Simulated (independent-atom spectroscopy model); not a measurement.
X-ray reflectivity of Cr / TiSi₂ / Pd / Al₂O₃ / Si

Model calculation of the specular X-ray reflectivity by Parratt recursion with Névot-Croce roughness and Henke factors; no beam divergence or background; θ is the grazing angle of incidence, not 2θ. Photon energy 17479.3 eV; layers from the top.

```
layer  density (g/cm³)  thickness (nm)  roughness of its top (nm)
   Cr              6.9            51.7                       0.93
TiSi₂             3.94            24.8                       0.35
   Pd             10.8            4.48                       0.39
Al₂O₃             3.67            12.1                       0.45
   Si             2.33       substrate                       0.27
```

(θ (°), log₁₀ R): (0.060, -0.01), (0.070, -0.01), (0.080, -0.01), (0.090, -0.01), (0.100, -0.02), (0.110, -0.02), (0.120, -0.02), (0.130, -0.03), (0.140, -0.03), (0.150, -0.04), (0.160, -0.07), (0.170, -0.20), (0.180, -0.38), (0.190, -0.89), (0.200, -0.92), (0.210, -0.72), (0.220, -1.85), (0.230, -0.95), (0.240, -1.10), (0.250, -0.99), (0.260, -1.47), (0.270, -1.30), (0.280, -2.01), (0.290, -1.50), (0.300, -1.99), (0.310, -1.34), (0.320, -2.07), (0.330, -1.57), (0.340, -2.23), (0.350, -1.98), (0.360, -2.22), (0.370, -2.10), (0.380, -1.95), (0.390, -2.89), (0.400, -2.34), (0.410, -3.16), (0.420, -3.06), (0.430, -3.23), (0.440, -3.22), (0.450, -2.63)

The reflectivity stays below one half from 0.18° on. Away from its ends the grid shows 12 minima deeper than 0.02 in log₁₀ R, and log₁₀ R is -2.6 at 0.45°. Above the critical angle this step would barely resolve the fastest fringes.
